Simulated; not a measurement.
With plane-wave PAW PBE, Co in the fcc (Cu type) structure (Fm-3m) relaxes to a = 3.520 Å. Co has 12 nearest neighbours from 2.49 Å (cuboctahedral).

Electronic character: metallic (no gap). The magnetic state found is ferromagnetic. The net moment is 1.64 μB per atom.

This is a known high-temperature phase of the composition, computed here at zero pressure and temperature. The cell was relaxed with PBE under the symmetry of its start; whether a distortion lowers the energy is not shown. The final state is ferromagnetic, chosen from 3 collinear starts compared on coarse meshes (ties went to the first, and starts can fall back to one state), not a proven ground state.

Potentials: the later of the program's two PAW sets.
